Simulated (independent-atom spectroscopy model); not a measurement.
## Angle-resolved photoemission from 16 nm CeO₂ on Si

Simulated: angle-resolved photoelectron peak ratio of a uniform film on a substrate, with effective attenuation lengths from TPP-2M inelastic mean free paths (nominal band gaps) corrected for elastic scattering by the single-scattering albedo, Dirac-Hartree-Slater cross sections, magic-angle geometry in the dipole approximation. Angles are from the surface normal. Film CeO₂ (6.84 g/cm³) on Si (2.33 g/cm³), photon energy 5414.7 eV, peaks Ce 3p3/2 (film) and Si 1s (substrate).

Attenuation lengths: 5.00 nm for the film peak in the film, 4.32 nm for the substrate peak in the film and 6.42 nm in the substrate.

The ratio is R = R∞·[1 − exp(−d/(L_f cos θ))]/exp(−d/(L_s cos θ)), with L_f and L_s the first two lengths and R∞ = 0.6035 the ratio of the bulk signals, which holds the third.

```
emission angle (°)  film/substrate ratio
                 0                  23.5
                10                  25.0
                20                  30.1
                30                  42.4
                40                  74.9
                45                   113
                50                   191
```
